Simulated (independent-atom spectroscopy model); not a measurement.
# Electron backscattering and penetration of MgNb₄O₁₀

Material: MgNb₄O₁₀, density 4.981 g/cm³ (from a DFT-relaxed cell). Simulated by single-scattering Monte Carlo in a thick homogeneous target (6000 tracks per energy, so values carry statistical noise): Dirac partial-wave elastic cross sections of free atoms and continuous slowing down by the Joy-Luo formula, without straggling or secondary electrons. Tracks are followed down to 3 % of the beam energy or 100 eV, whichever is larger.

Input settings:

```yaml
task: "sem"
elements: ["Mg", "Nb", "O"]
counts: [1, 4, 10]
density: 4.981   # g/cm^3
beam_energy: [7, 20, 25]   # keV
tilt: 0   # deg
```

Beam tilt 0° from the normal.

| beam (keV) | backscatter coefficient | mean exit energy / beam energy | depth holding 99 % of tracks (nm) | median deposition depth (nm) | radius holding 90 % of exits (nm) |
| --- | --- | --- | --- | --- | --- |
| 7 | 0.28 | 0.68 | 320 | 100 | 170 |
| 20 | 0.28 | 0.67 | 1800 | 580 | 1000 |
| 25 | 0.28 | 0.68 | 2600 | 840 | 1400 |

Run: 1.2 s of CPU time on 1 thread of Intel(R) Xeon(R) Processor @ 2.60GHz (shared host), peak memory 0.87 GiB.
